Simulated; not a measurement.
GdTiGe:
```
CELL_PARAMETERS angstrom
      4.04660     0.00000     0.00000
      0.00000     4.04660     0.00000
      0.00000     0.00000     7.85775
ATOMIC_POSITIONS crystal
  Ti 0.00000 0.00000 0.00000
  Ti 0.50000 0.50000 0.00000
  Ge 0.50000 0.00000 0.23499
  Ge 0.00000 0.50000 0.76501
  Gd 0.50000 0.00000 0.64779
  Gd 0.00000 0.50000 0.35221
```
Starting moments (μB, in the order of the atoms Ti Ti Ge Ge Gd Gd): -1.1 -1.1 0.0 0.0 7.7 7.7.

Relaxed with r²SCAN. Special points in fractions of this cell's reciprocal vectors: Γ (0.000, 0.000, 0.000); X (0.000, 0.500, 0.000); M (0.500, 0.500, 0.000); Z (0.000, 0.000, 0.500); R (0.000, 0.500, 0.500); A (0.500, 0.500, 0.500).

### Question
List the band energies nearest the Fermi level at these points for plane-wave PAW r²SCAN.

### Answer
In eV from the Fermi level; about four levels below and three above (degenerate sets whole), none deeper than 8.9 eV; points with the same levels are listed once.

```
k                      below                above
---  -----------------------  -------------------
Γ ↑  -1.45 -1.45 -1.32 -1.11       0.06 0.06 0.15
X ↑  -1.40 -1.40 -0.29 -0.29  0.29 0.29 1.31 1.31
M ↑  -0.65 -0.65 -0.49 -0.49  1.05 1.05 2.15 2.15
Z ↑  -1.11 -0.73 -0.19 -0.19       0.20 0.57 0.88
R ↑  -1.34 -1.34 -0.68 -0.68  0.99 0.99 1.39 1.39
A ↑  -0.62 -0.62 -0.57 -0.57  0.99 0.99 2.20 2.20
Γ ↓  -0.40 -0.24 -0.10 -0.10  1.45 1.66 1.79 1.79
X ↓  -0.43 -0.43 -0.06 -0.06  0.68 0.68 1.40 1.40
M ↓  -0.79 -0.79 -0.57 -0.57  1.39 1.39 1.75 1.75
Z ↓  -0.31 -0.31 -0.22 -0.19  0.03 0.37 1.84 1.84
R ↓  -1.46 -1.46 -0.28 -0.28  0.04 0.04 1.04 1.04
A ↓  -0.83 -0.83 -0.70 -0.70  1.33 1.33 1.85 1.85
```

Space group P4/nmm. The workflow started from an entry of the Crystallography Open Database (COD), which files this formula under 2 space groups. Whether it is the stable phase at ambient conditions was not checked. The r²SCAN relaxation kept the symmetry of its start, which this spin order does not lower; its stability against distortions is not shown here. Spin order of the final state: ferrimagnetic, not a proven ground state. Caveat: open 4f shells can settle in a state that is not the lowest. Other orbital occupations within this spin state were not tried. No Hubbard U is applied. Scalar-relativistic: spin–orbit coupling is off unless named, which matters more the heavier the elements.

Potentials: the later of the program's two PAW sets.
